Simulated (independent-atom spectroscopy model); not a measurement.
Ta₂AgF₁₂: X-ray fluorescence

Material: Ta₂AgF₁₂, density 5.205 g/cm³ (from a cell in the Crystallography Open Database). Calculated with the Sherman equation for a thick sample under monochromatic light: primary fluorescence only, ideal detector. Only a fixed set of main lines is modelled (Kα, Kβ; from Sc Lℓ, Lη, Lα, Lβ1-4,6,15, Lγ1-3; from Gd Mα and Mβ, which are rough), and Siegbahn partners within 80 eV are merged at their weighted mean. Lines under 1 keV or 0.3 % are left out.

Input settings:

```yaml
task: "xrf"
elements: ["Ta", "Ag", "F"]
counts: [2, 1, 12]
density: 5.205   # g/cm^3
photon_energy: 20.216   # keV
incidence_angle: 90   # deg
take_off_angle: 30   # deg
```

Conditions: 20.216 keV photons, incidence 90°, take-off 30° from the surface.

```
energy (keV)  assignment  relative intensity  depth (μm)
       1.709    Ta Mα1,2                 1.7        0.68
       1.766       Ta Mβ                0.46        0.53
       7.173       Ta Lℓ                 3.5         5.3
       8.140    Ta Lα1,2               100.0         7.1
       8.428       Ta Lη                 1.8         7.7
       9.213      Ta Lβ4                15.0         9.3
       9.316      Ta Lβ6                 1.5         9.5
       9.343      Ta Lβ1                86.0         9.6
       9.488      Ta Lβ3                20.3         9.9
       9.651   Ta Lβ2,15                25.4          10
      10.895      Ta Lγ1                12.0         7.2
      11.251    Ta Lγ2,3                 5.7         6.1
```

The depth is the 1/e sampling depth of each line in this geometry.

No peak is listed for Ag, F: its lines are not excited, lie outside the range or fall under the cut.
